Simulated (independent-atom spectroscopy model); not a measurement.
# Cs₁₂Sn₂Bi₆O: ion backscattering

Material: Cs₁₂Sn₂Bi₆O, density 4.847 g/cm³ (from a DFT-relaxed cell). Simulated ion backscattering from a thin film (Rutherford cross sections with L'Ecuyer screening, mean atomic weights, no energy loss or resonances); ideal resolution, and atoms about as light as the ion give no peak.

Conditions: 3 MeV ⁷Li ions, scattering angle 150°.

```
energy (keV)  assignment  relative intensity  kinematic factor  cross section (b/sr)
         515           O                0.11            0.1716                0.0653
        2406          Sn                12.2            0.8018                  3.66
        2463          Cs                88.2            0.8210                  4.43
        2647          Bi               100.0            0.8822                  10.0
```

Question: How do the shares of the listed intensity compare with the atomic fractions?

Answer: Bi: 49.9 % of the intensity, 28.6 % of the atoms; Cs: 44.0 % of the intensity, 57.1 % of the atoms; Sn: 6.1 % of the intensity, 9.5 % of the atoms; O: 0.1 % of the intensity, 4.8 % of the atoms. The Rutherford cross section grows roughly as Z².
